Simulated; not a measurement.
A substitution in RaSe

Level of theory: DFT, PBEsol, scalar-relativistic, spin polarisation where moments were expected; plane waves to 600 eV with PAW datasets, Gaussian smearing of 0.05 eV.

RaSe was relaxed to zero pressure in the antiNiAs structure, built from a prototype.

The structure is hexagonal, space group P6_3/mmc (No. 194). Conventional cell: a = 4.623 Å, b = 4.623 Å, c = 8.155 Å, α = 90.00°, β = 90.00°, γ = 120.00°. Around Ra (site symmetry -6m2) lie 6 Se at 3.36 Å. Se (site symmetry -3m) has 6 Ra at 3.36 Å as nearest neighbours. Neighbours are those within 15 % of a site's shortest distance, so a longer bond may be listed from one end only.

Results for RaSe: a (Å) 4.623, c (Å) 8.155, V (Å³/atom) 37.73, shortest unlike bond (Å) 3.36, gap (eV) 1.66, B0 (GPa) 36, E_f (eV/atom) -1.87.

Problem. All Ra is replaced by Ac and the cell relaxed again in the same space group. What comes out?

Solution. AcSe: a (Å) 4.330, c (Å) 7.515, V (Å³/atom) 30.51, shortest unlike bond (Å) 3.13, gap (eV) metal, B0 (GPa) 67, E_f (eV/atom) -1.86.

The volume changes by −19.1 %, or −6.8 % in mean length, and the shortest unlike bond by -0.23 Å. The bulk modulus goes from 35.7 to 66.5 GPa. The anions take 2 electrons per metal atom. Ra has exactly as many valence electrons and a gap opens; Ac has 3, and the spare electrons fill part of the metal's band, so it is a metal. Ac has the higher nuclear charge in the same period and gives more electrons to the bonding (2 for Ra, 3 for Ac), so its cell is the smaller.

Whether RaSe and AcSe form in this structure isn't claimed. The heavy elements are treated without spin–orbit coupling. The PAW datasets are PBE ones. The gaps are differences of one-electron levels. Semilocal functionals put them too low, often by a third to a half, so a small gap or a slight overlap here can be a sizeable gap in the solid. E_f is the formation energy from the elements run alike, at 0 K, without zero-point energy or dispersion between the molecules, chains or layers of the solid elements; it is good to about 0.01 eV/atom as a calculation.

All runs used the PAW datasets of the set soft_2.

Wall-clock times with 4 atoms in the input, where recorded: PBEsol fixed-volume relaxation (8 runs), 8.7 to 21 s each; PBEsol single point (2 runs), 25 to 28 s each. They ran on 4 threads of Arm Neoverse V2 (where recorded). This isn't a like-for-like benchmark. Some hosts were shared with other jobs. The program was a development build.
